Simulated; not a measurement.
SiO2:
```xyz
12
Lattice="5.0281 0.0000 0.0000 0.0000 5.0281 0.0000 0.0000 0.0000 7.0097" Properties=species:S:1:pos:R:3 pbc="T T T"
Si     3.5293     3.5293     3.5048
Si     4.0128     1.0153     5.2573
Si     1.4988     1.4988     0.0000
Si     1.0153     4.0128     1.7524
O      4.5154     3.8235     2.2546
O      3.7186     2.0014     4.0070
O      0.5126     1.2046     5.7594
O      1.3094     3.0267     0.5022
O      2.0014     3.7186     3.0026
O      1.2046     0.5126     1.2502
O      3.0267     1.3094     6.5075
O      3.8235     4.5154     4.7551
```

Cartesian axes are those of the cell as given.

Q: Give the high-frequency dielectric tensor and the Born effective charge tensors of the independent atoms from DFPT, DFT-PBEsol with PAW potentials.

A: 
ε∞:
```
2.28  0.00  0.00
0.00  2.28  0.00
0.00  0.00  2.27
```
Z* of atom 1 (Si), rows: field, columns: displacement, in e:
```
 3.36   0.02  -0.20
 0.02   3.36   0.20
 0.35  -0.35   3.31
```
Z* of atom 5 (O), rows: field, columns: displacement, in e:
```
-2.34  -0.22   0.85
-0.16  -1.02   0.07
 0.85   0.21  -1.66
```

Space group P4_12_12. Symmetry was held in the PBEsol relaxation.

Potentials: the earlier of the program's two PAW sets. The files were generated under PBE; for other functionals the program regenerates the frozen cores, and for LDA and PBEsol the local potential too.
